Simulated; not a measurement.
# LaCuIr₄ and its competing phases

All numbers below come from an electronic-structure code, DFT PBE, scalar-relativistic, plane waves, PAW. Settings: cutoff 420 eV, Γ-centred meshes spaced at most about 0.3 Å⁻¹, and about 0.25 Å⁻¹ or finer for metals (2π included), Gaussian smearing. No spin polarisation.

The zero of energy is the elements' standard structures at the same level; no fitted shifts are applied.

Temperature and zero-point effects are left out. Spin–orbit coupling, which can matter for Ir, is left out.

The competitors are the elements and 12 reference phases of this chemical system (from databases or known types, among them La3Ir, La3Ir2, La5Ir2, La5Ir3, La7Ir3, LaCu, LaCu13, LaCu2), relaxed at the same level; some compounds that the Crystallography Open Database lists (LaCu4) aren't among them, so the margin is a lower bound.

The candidate was reached from: HfTiB4 type (P6/mmm).

```cif
data_structure
_symmetry_space_group_name_H-M 'P 1'
_symmetry_Int_Tables_number 1
_cell_length_a 4.3678
_cell_length_b 4.3678
_cell_length_c 6.6847
_cell_angle_alpha 90.000
_cell_angle_beta 90.000
_cell_angle_gamma 120.000
_cell_volume 110.44
loop_
_atom_site_label
_atom_site_type_symbol
_atom_site_fract_x
_atom_site_fract_y
_atom_site_fract_z
_atom_site_occupancy
La1 La 0.00000 0.00000 0.00000 1
Cu1 Cu 0.00000 0.00000 0.50000 1
Ir1 Ir 0.33333 0.66667 0.69088 1
Ir2 Ir 0.33333 0.66667 0.30911 1
Ir3 Ir 0.66667 0.33333 0.69088 1
Ir4 Ir 0.66667 0.33333 0.30911 1
```

The lowest competing mixture at this composition:

```tsv
phase	space group	source	share of atoms	ΔE_f (eV/atom)
Cu	-	element	0.1667	-0.0001
Ir	-	element	0.3333	0.000
LaIr2	Fd-3m (No. 227)	Materials Project	0.5000	-0.704
```

The lowest database cell of Cu (-0.0001) lies slightly below the reference, hence the non-zero entry.

Question: What are the hull's energy here, the candidate's formation energy and its margin?

Answer: The hull lies at -0.352 eV/atom, the weighted sum of the last column. The candidate has -0.117 eV/atom, which is at least 0.23 eV/atom above it (0.24 eV/atom from unrounded values). The candidate matches no cell in the subsets of the Crystallography Open Database and the Materials Project at hand. The margin is far too high for a likely synthesis.
